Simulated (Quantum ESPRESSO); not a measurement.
Field gradients of TlI from the PAW reconstruction of the field gradient on a scalar-relativistic PBE ground state (a modified build of Quantum ESPRESSO, JTH datasets). The input of pw.x:

```
&CONTROL
  calculation = 'scf'
  prefix = 'x'
  pseudo_dir = './pseudo'
  outdir = './out'
  tprnfor = .true.
/
&SYSTEM
  ibrav = 0
  nat = 2
  ntyp = 2
  ecutwfc = 40
  ecutrho = 160
  occupations = 'fixed'
  nbnd = 14
/
&ELECTRONS
  conv_thr = 1e-11
/
ATOMIC_SPECIES
Tl 204.380 Tl.GGA_PBE-JTH.UPF
I 126.904 I.GGA_PBE-JTH.UPF
CELL_PARAMETERS angstrom
   -0.000000000000     3.538635150000     3.485819700000
    3.538635150000    -0.000000000000     3.485819700000
    3.538635150000     3.538635150000     0.000000000000
ATOMIC_POSITIONS crystal
Tl     0.000000000000     0.000000000000     0.000000000000
I      0.500000000000     0.500000000000     0.500000000000
K_POINTS automatic
6 6 6 0 0 0
```
The cell was made here from a computed Materials Project entry: strained by -1 % along the cube axis and by +0.5 % across it, atoms relaxed (PBE without dispersion, pw.x of Quantum ESPRESSO, symmetry kept). The parent is TlI in Fm-3m; whether this form has been observed was not checked. Stability against distortions was not tested.

Vzz is the sum of three terms, each taken along its main axis: the smooth valence density, the ions (nucleus and frozen core) with the augmentation charges of all other spheres, and the all-electron minus smooth density in the atom's own sphere. The split hangs on the datasets.  Cores are frozen. Tl, I had no test against all-electron runs. Spin–orbit coupling is left out, a limit on Tl, I.

```csv
site,smooth valence density,ions and other spheres,own sphere,Vzz (a.u.)
Tl (atom 1),-0.006,0.005,…,…
I (atom 2),-0.003,0.004,…,…
```

Question: What belongs in the gaps?

Answer: 
- Tl (atom 1), own sphere: -0.225
- Tl (atom 1), Vzz (a.u.): -0.225
- I (atom 2), own sphere: 0.027
- I (atom 2), Vzz (a.u.): 0.027
